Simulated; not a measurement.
## MoRu3: a bulk modulus from differences

The structure comes from a generated guess, relaxed at this level; another structure or a mixture of phases may lie lower.

Computed with DFT PBE, scalar-relativistic, plane waves, PAW. Plane waves to 420 eV, a 12×12×12 mesh through Γ for the 4-atom cell and 0.10 eV Gaussian smearing; no spin polarisation.

```xyz
4
Lattice="3.8502 0.0000 0.0000 0.0000 3.8502 0.0000 0.0000 0.0000 3.8502" Properties=species:S:1:pos:R:3 pbc="T T T"
Mo    0.0000    0.0000    0.0000
Ru    0.0000    1.9251    1.9251
Ru    1.9251    0.0000    1.9251
Ru    1.9251    1.9251    0.0000
```

The cell was set to several volumes, with shape and atoms relaxed at each where symmetry leaves them free. Pressure is positive in compression, and energies count from the lowest row. No row has a gap on its mesh.

| row | V (Å³/atom) | P (GPa) | ΔE (meV/atom) |
| --- | --- | --- | --- |
| 1 | 12.556 | 50.75 | 240.8 |
| 2 | 12.984 | ? | ? |
| 3 | 13.412 | 21.15 | 53.2 |
| 4 | 13.840 | 9.68 | 12.5 |
| 5 | 14.268 | 0.00 | 0.0 |
| 6 | 14.697 | -8.16 | 11.3 |
| 7 | 15.125 | -15.04 | 42.6 |
| 8 | 15.695 | -22.51 | 110.1 |

Q: Find B = −V·ΔP/ΔV from rows 4 and 6 and from rows 1 and 3, and from the two its slope B′ and its value B0 at zero pressure.

A: Rows 4 and 6 give −(13.840 + 14.697)/2 × (-8.16 − (9.68))/(14.697 − 13.840) = 297.0 GPa at a mean pressure of 0.76 GPa. Rows 1 and 3 give −(12.556 + 13.412)/2 × (21.15 − (50.75))/(13.412 − 12.556) = 449.0 GPa at a mean pressure of 35.95 GPa. So B′ = (449.0 − 297.0)/(35.95 − (0.76)) = 4.32 and B0 = 297.0 − 4.32 × (0.76) = 293.7 GPa. A third-order Birch–Murnaghan fit to all the energies gives B0 = 295.6 GPa and B′ = 4.6.

Q: Estimate the pressure and energy of row 2.

A: From row 5, V0 = 14.268 × (1 + (0.00)/293.7) = 14.268 Å³/atom. Murnaghan's form P = (B0/B′)·[(V0/V)^B′ − 1] gives (293.7/4.32) × [(14.268/12.984)^4.32 − 1] = 34.19 GPa; the computed pressure is 34.71 GPa, so the estimate is off by -0.52 GPa. The work of compression from row 3, with the mean of the two pressures, gives ΔE = 53.2 + (34.19 + 21.15)/2 × (13.412 − 12.984)/160.2 × 1000 = 127.1 meV/atom (1 eV/Å³ = 160.2 GPa); the computed value is 127.3 meV/atom.

All volumes keep the k mesh of the relaxed cell. A later test with randomly moved atoms came back to the same energy, though modes that don't fit the test's cell weren't probed.

Wall times with 4 atoms in the input, where recorded: PBE single point (7 runs), 7.4 to 11 s each; PBE cell relaxation, 38 s. They ran on one thread of Arm Neoverse V2. Launch command: `dft run input.yaml --threads 1 --pin off --max-ram 2560MiB --backend cpu --events-out ev --progress --plain --runs-dir out`. This isn't a like-for-like benchmark. The hosts were shared, and the program was a development build.
